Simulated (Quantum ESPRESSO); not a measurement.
```xyz
16
Lattice="6.3882 0.0000 0.0000 0.0000 6.8562 0.0000 0.0000 0.0000 4.3554" Properties=species:S:1:pos:R:3 pbc="T T T"
Y      4.0299     5.1421     4.0797
Y      2.3583     1.7141     0.2757
Y      5.5524     1.7141     1.9020
Y      0.8358     5.1421     2.4534
F      1.0575     2.9966     1.6610
F      5.3307     3.8596     2.6944
F      2.1366     3.8596     3.8387
F      4.2516     2.9966     0.5167
F      4.2516     0.4315     0.5167
F      2.1366     6.4247     3.8387
F      5.3307     6.4247     2.6944
F      1.0575     0.4315     1.6610
F      3.3335     1.7141     2.5522
F      3.0546     5.1421     1.8032
F      6.2487     5.1421     0.3745
F      0.1395     1.7141     3.9809
```
The geometry is a computed Materials Project entry, not a measured one. It is YF3 in Pnma; whether this form has been observed was not checked. Stability against distortions was not tested. The run has no spin polarisation.

A lattice sum over point charges, one formal value an element (Y +3, F -1), with no Sternheimer factor, costs far less than a self-consistent run. Taken along the main axis of each site's self-consistent tensor, it gives:

| site | V along that axis, point charges (a.u.) |
|---|---|
| Y (atoms 1, 2, 3, 4) | 0.008 |
| F1 (atoms 5, 6, 7, 8, 9, 10, …) | -0.087 |
| F2 (atoms 13, 14, 15, 16) | -0.082 |

Q: How do the values of the PAW reconstruction of the field gradient on a scalar-relativistic PBE ground state (a modified build of Quantum ESPRESSO, JTH datasets) compare?

A: 
```json
[
 {"site": "Y", "Vzz, PAW (a.u.)": "0.655", "PAW over point charges": "78"},
 {"site": "F1", "Vzz, PAW (a.u.)": "-0.546", "PAW over point charges": "6.2"},
 {"site": "F2", "Vzz, PAW (a.u.)": "-0.586", "PAW over point charges": "7.1"}
]
```
  Cores are frozen. Against all-electron runs on small test molecules, this scheme's |Vzz| missed by −6 to +4 % (−29 % in KF) on F. Y had no test against all-electron runs.
